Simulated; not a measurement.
V: collinear spin orders tried at one geometry (relaxed with PBEsol), each a single point on a coarse k-mesh and not all checked for lower states; spin gives the starting moment in μB.

A:
```yaml
crystal:
  lattice:
    - [1.89753, 1.09554, 6.19731]
    - [-1.89753, 1.09554, 6.19731]
    - [0.00000, -2.19108, 6.19731]
  atoms:
    - { symbol: V, position: [0.68750, 0.68750, 0.68750], spin: 1.8 }
    - { symbol: V, position: [0.31250, 0.31250, 0.31250], spin: 1.8 }
    - { symbol: V, position: [0.18750, 0.18750, 0.18750], spin: -1.8 }
    - { symbol: V, position: [0.81250, 0.81250, 0.81250], spin: -1.8 }
```

B:
```yaml
crystal:
  lattice:
    - [0.00000, 2.68351, 2.68351]
    - [2.68351, 0.00000, 2.68351]
    - [2.68351, 2.68351, 0.00000]
  atoms:
    - { symbol: V, position: [0.50000, 0.50000, 0.50000], spin: 1.8 }
    - { symbol: V, position: [0.75000, 0.75000, 0.75000], spin: 1.8 }
```

C:
```yaml
crystal:
  lattice:
    - [3.79506, 0.00000, 0.00000]
    - [0.00000, 3.79506, 0.00000]
    - [0.00000, 0.00000, 5.36703]
  atoms:
    - { symbol: V, position: [0.25000, 0.00000, 0.87500], spin: 1.8 }
    - { symbol: V, position: [0.75000, 0.00000, 0.12500], spin: 1.8 }
    - { symbol: V, position: [0.75000, 0.50000, 0.37500], spin: -1.8 }
    - { symbol: V, position: [0.25000, 0.50000, 0.62500], spin: -1.8 }
```

Task: Order them by energy (lowest first) at the level plane-wave PAW PBEsol.

Result: B (0 meV/atom), A (36 meV/atom), C (58 meV/atom)

Largest site moments (Löwdin): A 1.46, B 1.82, C 1.26 μB.

Space group Fd-3m (diamond). The start of the workflow was typed in or built on a structure type; neither database checked (COD, Materials Project) lists it. It is not the phase usual at ambient conditions (space group No. 229). Symmetry was held in the PBEsol relaxation; whether a distortion lowers the energy is not shown. The runs shown start from the moments given; the last run of the workflow is ferromagnetic, chosen from 4 collinear starts compared on coarse meshes (ties went to the first, and starts can fall back to one state), not a proven ground state.

Potentials: the earlier of the program's two PAW sets. The files were generated under PBE; for other functionals the program regenerates the frozen cores, and for LDA and PBEsol the local potential too.
